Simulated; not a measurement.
A distorted cell of FeCo (CsCl type):

```xyz
2
Lattice="2.8387 0.0000 0.0000 0.0000 2.8387 0.0000 0.0000 0.0000 2.8387" Properties=species:S:1:pos:R:3 pbc="T T T"
Fe     0.0000     0.0000     0.0000
Co     1.7022     1.7022     1.7022
```

All values below come from r2SCAN (plane waves to 500 eV, PAW, scalar-relativistic). k mesh 13×13×13 (Γ-centred), Fermi-Dirac smearing 0.05 eV. The energy includes the smearing's −TS. Stress and pressure are positive under compression. With partly filled bands, energies and forces of such displacements shift with the k mesh and the smearing. On this mesh the relaxed cell isn't quite at rest: it carries a pressure of 0.1 GPa (compression positive) at the zero of the scan. FeCo was relaxed with its symmetry unable to fall. Relaxed FeCo ends ferromagnetic. The magnetic order is the one the run started from; other orders were not tried.

**Question.** Predict the force on every atom, in eV/Å.

**Answer.** 
```tsv
atom	Fx	Fy	Fz
Fe1	3.453	3.453	3.453
Co2	-3.453	-3.453	-3.453
```

**Question.** Give the stress tensor in GPa and the pressure.

**Answer.** 
```
   21.0     15.0     15.0
   15.0     21.0     15.0
   15.0     15.0     21.0
```
The pressure, a third of the trace, is 21.0 GPa.

**Question.** In it atom 2 sits (0.283, 0.283, 0.283) Å away from its relaxed site. What is its energy relative to the relaxed cell?

**Answer.** 1198 meV/cell.

(For displaced atoms, the force is minus the slope of the energy, and its curvature is a force constant, which sets phonon frequencies.)
